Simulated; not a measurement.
The relaxed structure here is a generated cell of Y3Ge: the first start was made by placing the elements on the sites of a structure type, and the end was not matched to a known phase here, so it may be hypothetical.

One stationary structure of Y₃Ge. The numbers are results of r2SCAN (plane waves to 500 eV, PAW, scalar-relativistic), not measurements.

```
CELL_PARAMETERS angstrom
      3.42642    -5.89024     0.00000
      3.42642     5.89024     0.00000
     -2.25691     0.00000     6.26840
ATOMIC_POSITIONS crystal
  Ge 0.83102 0.16898 0.00000
  Ge 0.16898 0.83102 0.00000
  Y  0.26751 0.26751 0.25285
  Y  0.73249 0.73249 0.74715
  Y  0.91310 0.59064 0.26431
  Y  0.40936 0.08690 0.73569
  Y  0.08690 0.40936 0.73569
  Y  0.59064 0.91310 0.26431
```

**Question.** Determine the symmetry and give the standard cell with its independent sites.

**Answer.** Space group C2/m (No. 12); a = 6.8528 Å, b = 11.7805 Å, c = 6.6623 Å, α = γ = 90.00°, β = 109.80°

| atom | site | symmetry | x | y | z |
|---|---|---|---|---|---|
| Ge | 4g | 2 | 0.0000 | 0.1690 | 0.0000 |
| Y | 4i | m | 0.2675 | 0.0000 | 0.2528 |
| Y | 8j | 1 | 0.2519 | 0.3388 | 0.2643 |

This is the AFLOW prototype AB3_mC16_12_g_ij (D0_15, as in AlCl3).

**Question.** Give the shortest distances between elements (the closest pairs, up to four, under 3.6 Å).

**Answer.** Ge–Y 2.83 Å.

- Volume per atom = 31.63 Å³
- Band gap = zero (metallic)
- Density of states at the Fermi level = about 0.99 states/eV/atom (0.05 eV Fermi–Dirac broadening, 8×8×8 k-mesh)

No spin polarisation in the result.

The run could not lose the symmetry of its start: the end is stationary, and may be a saddle point rather than a minimum.
